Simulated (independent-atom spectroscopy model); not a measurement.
Simulated ion backscattering from a thin film (Rutherford cross sections with L'Ecuyer screening, mean atomic weights, no energy loss or resonances); ideal resolution, and atoms about as light as the ion give no peak. Conditions: 1 MeV ⁴He ions, scattering angle 120°.

Problem. Which composition gives this spectrum?

| energy (keV) | relative intensity |
| --- | --- |
| 638 | 13.6 |
| 828 | 9.2 |
| 917 | 87.8 |
| 941 | 100.0 |

In this model the signal per atom, relative to the largest, is 0.0273 for the peak at 638, 0.138 for the peak at 828, 0.527 for the peak at 917, 1.00 for the peak at 941.

A. La₅Al₁₅Cu₂Au₃
B. La₅Al₁₅Cu₄Au
C. La₂Al₆CuAu
D. La₁₀Al₁₄Cu₄Au₅

Solution. A. Assignments: 638 Al, 828 Cu, 917 La, 941 Au. Intensity over signal per atom gives Al 13.6/0.0273 ≈ 500, Cu 9.2/0.138 ≈ 67, La 87.8/0.527 ≈ 170, Au 100.0/1.00 ≈ 100, in the ratio 15 : 2 : 5 : 3.
